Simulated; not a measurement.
**Li: computed property card**

Li:
```xyz
4
Lattice="3.0533 0.0000 0.0000 -1.5266 2.6442 0.0000 0.0000 0.0000 10.0151" Properties=species:S:1:pos:R:3 pbc="T T T"
Li     0.0000     0.0000     0.0000
Li     0.0000     0.0000     5.0075
Li     0.0000     1.7628     2.5038
Li     1.5266     0.8814     7.5113
```

Space group P6_3/mmc (No. 194), dhcp (α-La type); conventional cell a = 3.0533 Å, b = 3.0533 Å, c = 10.0151 Å, α = 90.00°, β = 90.00°, γ = 120.00°.

Method: PBE in a plane-wave PAW code. Structure relaxed to zero pressure with the same functional. Other levels are named where they apply.

### Cell and energy

| Quantity | Value |
|---|---|
| Volume per atom | 20.21 Å³ |
| Density | 0.57 g/cm³ |

### Electronic structure

| Property | Result |
|---|---|
| Electronic character | metallic (no gap) |
| Density of states at the Fermi level | 0.52 states/eV per atom (mean over ±0.08 eV) |

### Mechanics

| Quantity | Value |
|---|---|
| Bulk modulus (Birch–Murnaghan fit) | 13.9 GPa |
| Pressure derivative B′ | 3.3 |
| Elastic constants (relaxed ions, GPa) | C11 = 21.7, C12 = 13.3, C13 = 6.6, C33 = 28.5, C44 = 4.7 |
| Mechanical stability | stable (all eigenvalues of C positive) |
| Hill bulk and shear moduli | 13.9 and 5.4 GPa |
| Young's modulus | 14.4 GPa |
| Poisson's ratio | 0.33 |
| Debye temperature from the elastic constants | 377 K |

### Phonons

| Property | Value |
|---|---|
| Highest zone-centre frequency | 316 cm^-1 |
| Zone-centre stability | no imaginary mode at Γ |

The cell is a constructed one: a structure type filled with these elements; the Crystallography Open Database files this formula in space group No. 194, but the cells were not matched. It is not the phase usual at ambient conditions (space group No. 229). The cell was relaxed with PBE under the symmetry of its start. As this level gives no gap, shear constants depend on the k-mesh and smearing (Fermi–Dirac, 0.1 eV here). As this level gives no gap, phonon frequencies hold no LO–TO term and depend on the k-mesh and smearing (Fermi–Dirac, 0.1 eV here). Axis ratios of metals converge slowly with the k-mesh, so a and c are less sure than the volume.

Potentials: the later of the program's two PAW sets.
